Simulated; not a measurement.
Mn3GeN, first-principles data

Mn₃GeN:
```yaml
crystal:
  lattice:
    - [3.71585, 0.00000, 0.00000]
    - [0.00000, 3.71585, 0.00000]
    - [0.00000, 0.00000, 3.71585]
  atoms:
    - { symbol: Ge, position: [0.00000, 0.00000, 0.00000] }
    - { symbol: N, position: [0.50000, 0.50000, 0.50000] }
    - { symbol: Mn, position: [0.50000, 0.50000, 0.00000] }
    - { symbol: Mn, position: [0.50000, 0.00000, 0.50000] }
    - { symbol: Mn, position: [0.00000, 0.50000, 0.50000] }
```
The run is spin-polarised; directions of the spins, atom by atom: 0 0 ↑ ↑ ↑.

Space group Pm-3m (No. 221), anti-perovskite; conventional cell a = 3.716 Å, b = 3.716 Å, c = 3.716 Å, α = 90.00°, β = 90.00°, γ = 90.00°.

Method: PBEsol in a plane-wave PAW code. The cell and atoms are relaxed at this level. Other levels are named where they apply.

Cell and energy:

```yaml
volume_per_atom: 10.26 Å³
density: 8.14 g/cm³
Formation energy from the elements (no fitted shifts): -0.30 eV/atom
```

Electronic structure:

```yaml
electronic_character: metallic (no gap)
Density of states at the Fermi level: 0.88 states/eV per atom (mean over ±0.08 eV)
```

Magnetism:

```yaml
magnetic_order: ferromagnetic
net_moment: 0.42 μB per atom
```

Mechanics:

```yaml
Bulk modulus (Birch–Murnaghan fit): 262 GPa
Pressure derivative B′: 5.3
```

The start of the workflow was typed in or built on a structure type; neither database checked (COD, Materials Project) lists it. Whether it is the stable phase at ambient conditions was not checked. Symmetry was held in the PBEsol relaxation; whether a distortion lowers the energy is not shown. Magnetic state: ferromagnetic, chosen from 4 collinear starts compared on coarse meshes (ties went to the first, and starts can fall back to one state), not a proven ground state. The volume moved by -16 % from the start of the relaxation. No Hubbard U is applied. Point labels and valley counts follow the cell and symmetry of the run, lower than the named group. The references are the lowest solids computed at this level, not always the standard phases (solids in place of the gases). Spin–orbit coupling is left out wherever it is not named.

Potentials: the later of the program's two PAW sets.
